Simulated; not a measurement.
A starting guess for Al:

```yaml
crystal:
  lattice:
    - [0.00000, 2.02500, 2.02500]
    - [2.02500, 0.00000, 2.02500]
    - [2.02500, 2.02500, 0.00000]
  atoms:
    - { symbol: Al, position: [0.00000, 0.00000, 0.00000] }
```

**Question.** What pressure does the unnamed program at the PBEsol level (PAW) find here?

**Answer.** -2.3 GPa.

**Question.** Cell and atoms are relaxed under the start's symmetry. What changes?

**Answer.** The volume shrinks by 2.8 % and the energy changes by -3 meV/atom; space group Fm-3m. Structure at the end of this first relaxation, on a coarse k-mesh:
```yaml
crystal:
  lattice:
    - [0.00000, 2.00564, 2.00564]
    - [2.00564, 0.00000, 2.00564]
    - [2.00564, 2.00564, 0.00000]
  atoms:
    - { symbol: Al, position: [0.00000, 0.00000, 0.00000] }
```

Symmetry was held in the PBEsol relaxation.

Potentials: the earlier of the program's two PAW sets. The files were generated under PBE; for other functionals the program regenerates the frozen cores, and for LDA and PBEsol the local potential too.
